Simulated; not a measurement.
A starting guess for MgCu3H:

```yaml
crystal:
  lattice:
    - [3.72000, 0.00000, 0.00000]
    - [0.00000, 3.72000, 0.00000]
    - [0.00000, 0.00000, 3.72000]
  atoms:
    - { symbol: Mg, position: [0.00000, 0.00000, 0.00000] }
    - { symbol: Cu, position: [0.50000, 0.50000, 0.00000] }
    - { symbol: Cu, position: [0.50000, 0.00000, 0.50000] }
    - { symbol: Cu, position: [0.00000, 0.50000, 0.50000] }
    - { symbol: H, position: [0.50000, 0.50000, 0.50000] }
```

What pressure does DFT-PBE with PAW potentials find here?

12.1 GPa.

Cell and atoms are relaxed under the start's symmetry. What changes?

The volume grows by 9.9 % and the energy changes by -35 meV/atom; space group Pm-3m. Structure at the end of this first relaxation, on a coarse k-mesh:
```yaml
crystal:
  lattice:
    - [3.83881, 0.00000, 0.00000]
    - [0.00000, 3.83881, 0.00000]
    - [0.00000, 0.00000, 3.83881]
  atoms:
    - { symbol: Mg, position: [0.00000, 0.00000, 0.00000] }
    - { symbol: Cu, position: [0.50000, 0.50000, 0.00000] }
    - { symbol: Cu, position: [0.50000, 0.00000, 0.50000] }
    - { symbol: Cu, position: [0.00000, 0.50000, 0.50000] }
    - { symbol: H, position: [0.50000, 0.50000, 0.50000] }
```

The start of the workflow was typed in or built on a structure type; neither database checked (COD, Materials Project) lists it. Its standing as an ambient phase is unchecked. Symmetry was held in the PBE relaxation; its stability against distortions is not shown here. The run is not spin-polarised.

Potentials: the earlier of the program's two PAW sets.
